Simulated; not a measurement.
Here is an unrelaxed guess for Mo2Rh.

```cif
data_structure
_symmetry_space_group_name_H-M 'R-3m:H'
_symmetry_Int_Tables_number 166
_cell_length_a 3.7188
_cell_length_b 3.7188
_cell_length_c 15.3425
_cell_angle_alpha 90.000
_cell_angle_beta 90.000
_cell_angle_gamma 120.000
_cell_volume 183.75
loop_
_atom_site_label
_atom_site_type_symbol
_atom_site_symmetry_multiplicity
_atom_site_Wyckoff_symbol
_atom_site_fract_x
_atom_site_fract_y
_atom_site_fract_z
_atom_site_occupancy
Mo1 Mo 6 c 0.66667 0.33333 0.13649 1
Rh1 Rh 3 a 0.00000 0.00000 0.00000 1
```

Theory: DFT PBE, scalar-relativistic, plane waves, PAW. Plane waves to 420 eV, a k mesh through Γ of 6×6×6 on the computed 3-atom cell and Gaussian smearing (0.10 eV); no spin polarisation.

The zero of energy is the elements' standard structures at the same level; no fitted shifts are applied.

Task: Estimate its pressure, forces and energy as it stands.

Result: The pressure is -5.1 GPa (the mean over three directions, positive in compression), the largest force is 3.33 eV/Å, and the energy is +1.38 eV/atom against the elements. The shortest distance is 2.34 Å.

Task: Is it a good guess?

Result: A rough one: relaxing gains about 0.79 eV/atom (the start's value is from the coarse mesh, so the gain is rough) in 14 ionic steps and ends at +0.59 eV/atom on the finer mesh. The symmetry stays R-3m (No. 166). The volume per atom shrinks by 14.7 %, from 20.4 to 17.4 Å³. The shortest distance goes from 2.34 Å (Mo–Mo) to 2.59 Å (Mo–Rh). The ratio c/a of the conventional cell changes by a factor of 0.85. Conventional cell: a = 3.726 Å, c = 13.032 Å. Mo has 3 Rh at 2.59 Å, 3 Mo at 2.60 Å and 1 Rh at 2.90 Å; Rh has 6 Mo at 2.59 Å and 2 Mo at 2.90 Å.

The last run used a 12×12×12 mesh for its 3-atom cell and Gaussian smearing of 0.10 eV. The relaxation can't lower the symmetry of the start, and the grade says only how near the guess is to its own end. A structure relaxed within its symmetry needn't be a true minimum. Another cell of Mo2Rh relaxed alike, in P6_3/mmc, lies 0.54 eV/atom lower, so this cell isn't the stable form at this level.

Wall-clock times, where recorded: PBE single point (2 runs, 3 atoms), 2.1 to 8 s each; PBE cell relaxation (3 runs, 3 to 6 atoms), 22 s to 1.8 min each. They ran on one thread of Arm Neoverse V2. Launch command: `dft run input.yaml --threads 1 --pin off --max-ram 2560MiB --backend cpu --events-out ev --progress --plain --runs-dir out`. The times give a sense of scale, and aren't a controlled comparison. The hosts were shared with other jobs. The program was a development build.
